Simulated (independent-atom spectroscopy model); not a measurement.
Simulated: specular X-ray reflectivity by Parratt recursion with Névot-Croce roughness and Henke factors; no beam divergence or background; θ is the grazing angle of incidence, not 2θ. Photon energy 6930.3 eV (λ = 1.7890 Å).

Question: A film of B₄C lies on InP (density 4.81 g/cm³, roughness 0.66 nm). What thickness, density and surface roughness give this curve?

| θ (°) | log₁₀ R |
| --- | --- |
| 0.08 | 0.00 |
| 0.11 | 0.00 |
| 0.14 | 0.00 |
| 0.17 | 0.00 |
| 0.2 | 0.00 |
| 0.23 | 0.00 |
| 0.26 | -0.26 |
| 0.29 | -0.11 |
| 0.32 | -0.31 |
| 0.35 | -0.46 |
| 0.38 | -1.44 |
| 0.41 | -1.10 |
| 0.44 | -1.46 |
| 0.47 | -2.62 |
| 0.5 | -1.74 |
| 0.53 | -1.85 |
| 0.56 | -3.02 |
| 0.59 | -2.39 |
| 0.62 | -2.15 |
| 0.65 | -2.70 |
| 0.68 | -3.40 |
| 0.71 | -2.53 |
| 0.74 | -2.65 |
| 0.77 | -3.85 |
| 0.8 | -3.15 |
| 0.83 | -2.82 |
| 0.86 | -3.24 |
| 0.89 | -4.52 |
| 0.92 | -3.22 |
| 0.95 | -3.17 |
| 0.98 | -3.95 |
| 1.01 | -4.03 |
| 1.04 | -3.40 |
| 1.07 | -3.58 |
| 1.1 | -4.97 |
| 1.13 | -3.94 |
| 1.16 | -3.64 |
| 1.19 | -4.05 |
| 1.22 | -5.35 |
| 1.25 | -4.01 |

Answer: The curve was made with thickness 45.3 nm, density 2.16 g/cm³ and roughness 0.71 nm. In a fit the fringe spacing fixes the thickness, the fringe contrast the density (the film is lighter than the substrate, whose critical angle can dominate), and the decay at high angle the roughness. Three successive clear minima on this grid, from 1.01° to 1.22°, give λ/(2Δsin θ) ≈ 49 nm without a refraction correction.
